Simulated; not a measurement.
**Question.** Each is relaxed and computed with plane-wave PAW PBEsol. Which is the only metal?
(A) Al2GaN3, Cm (Pearson symbol mS24)
(B) SiC, P6_222 (Si on 3d, C on 3c)
(C) AlN, rock salt
(D) Ti3AlC, anti-perovskite

**Answer.** D, Ti3AlC, anti-perovskite. Ti3AlC: metal; SiC: gap 0.77 eV (indirect); Al2GaN3: gap 3.26 eV (direct); AlN: gap 4.55 eV (indirect). Typed or built starts, not in the databases checked: SiC, P6_222 (Si on 3d, C on 3c). Not the usual ambient phase: SiC, P6_222 (Si on 3d, C on 3c); AlN, rock salt. Standing as an ambient phase not checked: Ti3AlC, anti-perovskite; Al2GaN3, Cm (Pearson symbol mS24). Perhaps ordered models of mixed-site phases: Al2GaN3, Cm (Pearson symbol mS24). All cells were relaxed under the symmetry of their starts (and spin orders); stability against distortions was not tested throughout. Rows with no word on spin ran without spin polarisation. Scalar-relativistic: spin–orbit coupling is off unless named, which matters more the heavier the elements.

Potentials: the later of the program's two PAW sets.
